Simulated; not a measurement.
**Fields on a plane of Zr3N4 (space group R-3m)**

```
Zr3N4
1.0
    1.70826     0.98626     8.33529
   -1.70826     0.98626     8.33529
    0.00000    -1.97252     8.33529
Zr N
3 4
Cartesian
  0.00000   0.00000   5.55987
  0.00000   0.00000  19.44599
  0.00000   0.00000   0.00000
  0.00000   0.00000  15.54353
  0.00000   0.00000   9.46233
  0.00000   0.00000  21.69964
  0.00000   0.00000   3.30622
```

The slice is a (0001) plane (indices of the conventional cell) through the point (0.222, 0.222, 0.222) (fractional), spanned by u = [1 0 -1] and v = [-1 2 -1] in vectors of this cell: u (3.42 Å) and v (5.92 Å, at 90° to u). It covers one period; positions are fractions (u, v).

Atoms on it: Zr at (0.00, 0.00); Zr at (0.50, 0.50). Other atoms lie within 1 Å of the plane.

Method: PBEsol (plane waves to 420 eV, PAW, scalar-relativistic). k mesh 11×11×11. Near the nuclei the fields are pseudised (PAW); where an atom keeps semicore shells as valence, they peak there. This structure of Zr3N4 comes from the Materials Project and wasn't matched to a measured cell, so whether it has been observed is unchecked; the measured ambient cells at hand have space group No. 220. Zr3N4 is run without spin polarisation. Zr3N4 was relaxed with its symmetry unable to fall.

```
|002221100000112220|
|112321111111112321|
|333221223432212233|
|332111246764211123|
|322101258985210122|
|221000248984200012|
|211000135653100011|
|211000013431000011|
|211100011211000111|
|221100011111000112|
|221111112221111112|
|222222222222222222|
|111223332223332211|
|111123321112332111|
|000123320002332100|
|000122210001222100|
|000112220002221100|
|111112321112321111|
|432212233333221223|
|764211123332111246|
|985210122322101258|
|984200012221000248|
|653100011211000135|
|431000011211000013|
|211000111211100011|
|111000112221100011|
|221111112221111112|
|222222222222222222|
|223332211111223332|
|112332111111123321|
|002332100000123320|
|001222100000122210|
```
Scale: ten equal steps from 0.003 (start of '0') to 0.053 (end of '9'), in the order '0123456789'. Values: density of the lowest conduction band (whole band as if filled, smooth part) in e/Å³. The map has 18 points along u (one character each, u = 0 at the left) and 32 along v (v = 0 in the bottom row). 

```
|@@@@@@@@##++==============++##@@@@@@|
|@@@@@@%%**++==++++++++++==++**%%@@@@|
|@@@@%%##**++++**********++++**##%%@@|
|%%##**++++++++**######**++++++++**##|
|++++======++**####%%####**++======++|
|----------==++**######**++==--------|
|......::--==++**######**++==--::....|
|    ....::--==++******++==--::....  |
|      ..::--====++++++====--::..    |
|        ..::--==++++++==--::..      |
|        ..::==++++**++++==::..      |
|      ..::==++**######**++==::..    |
|      ..--++##%%@@@@@@%%##++--..    |
|......::==**%%@@@@@@@@@@%%**==::....|
|::::::--++##@@@@@@@@@@@@@@##++--::::|
|--------++##@@@@@@%%@@@@@@##++------|
|========++##@@@@@@@@@@@@@@##++======|
|++++++==++**%%@@@@@@@@@@%%**++==++++|
|******++++**##%%@@@@@@%%##**++++****|
|####**++++++++**##%%##**++++++++**##|
|%%####**++======++++++======++**####|
|####**++==------------------==++**##|
|####**++==--::..........::--==++**##|
|****++==--::....      ....::--==++**|
|++++====--::..          ..::--====++|
|++++==--::..              ..::--==++|
|**++++==::..              ..::==++++|
|####**++==::..          ..::==++**##|
|@@@@%%##++--..          ..--++##%%@@|
|@@@@@@%%**==::..........::==**%%@@@@|
|@@@@@@@@##++--::::::::::--++##@@@@@@|
|%%@@@@@@##++--------------++##@@@@@@|
```
Scale: ten equal steps from -1.07 (start of ' ') to 0.63 (end of '@'), in the order ' .:-=+*#%@'. Values: log₁₀ of the valence density in e/Å³. The map has 18 points along u (two characters each, u = 0 at the left) and 32 along v (v = 0 in the bottom row). The scale is logarithmic, as a density can span decades between atoms and voids.
